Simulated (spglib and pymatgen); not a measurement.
Space group Pnma (No. 62); a = 5.4628 Å, b = 7.6364 Å, c = 5.3720 Å, α = β = γ = 90.00°

```
atom  site  symmetry       x       y       z
----  ----  --------  ------  ------  ------
Ca      4c       .m.  0.4576  0.2500  0.4909
Ti      4b        -1  0.0000  0.0000  0.5000
O       4c       .m.  0.0187  0.2500  0.5768
O       8d         1  0.2104  0.0402  0.2097
```

**Question.** Do the factor-group analysis of the Γ-point phonons.

**Answer.** Point group mmm, 20 atoms in the primitive cell, 60 modes. Γ = 7Ag + 5B1g + 7B2g + 5B3g + 8Au + 10B1u + 8B2u + 10B3u. Acoustic: B1u + B2u + B3u. IR active: 9B1u + 7B2u + 9B3u. Raman active: 7Ag + 5B1g + 7B2g + 5B3g. Silent: 8Au. (Labels as in phonopy's character tables, standard setting.)

**Question.** State what symmetry allows for the dielectric, piezoelectric and elastic tensors.

**Answer.** 
- Point group: mmm
- Centre of inversion: yes
- Chiral (Sohncke) group: no
- Spontaneous polarisation: forbidden
- Dielectric tensor: 3 independent; non-zero ε11, ε22, ε33
- Piezoelectric tensor: all zero
- Elastic tensor: 9 independent; non-zero C11, C12, C13, C22, C23, C33, C44, C55, C66

(Cartesian frame: a along x, b in the xy plane; Voigt indices.)

Structure: Materials Project mp-4019, relaxed with DFT. Worked out with spglib and pymatgen to 0.01 Å.
